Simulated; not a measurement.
A starting guess for MoN:

```
CELL_PARAMETERS angstrom
      0.00000     2.07005     2.07005
      2.07005     0.00000     2.07005
      2.07005     2.07005     0.00000
ATOMIC_POSITIONS crystal
  N  0.00000 0.00000 0.00000
  Mo 0.50000 0.50000 0.50000
```

Problem. What pressure does plane-wave PAW PBE find here?

Solution. 61.8 GPa.

Problem. Cell and atoms are relaxed under the start's symmetry. What changes?

Solution. The volume grows by 14.8 % and the energy changes by -224 meV/atom; space group Fm-3m. Structure at the end of this first relaxation, on a coarse k-mesh:
```
CELL_PARAMETERS angstrom
      0.00000     2.16782     2.16782
      2.16782     0.00000     2.16782
      2.16782     2.16782     0.00000
ATOMIC_POSITIONS crystal
  N  0.00000 0.00000 0.00000
  Mo 0.50000 0.50000 0.50000
```

A made-up cell: these elements were put on the sites of a structure type; the Crystallography Open Database copy checked does not list it. COD files the formula under space group No. 186, so this cell is another polymorph or a model. Its standing as an ambient phase is unchecked. Symmetry was held in the PBE relaxation; whether a distortion lowers the energy is not shown. No spin polarisation was allowed.

Potentials: the later of the program's two PAW sets.
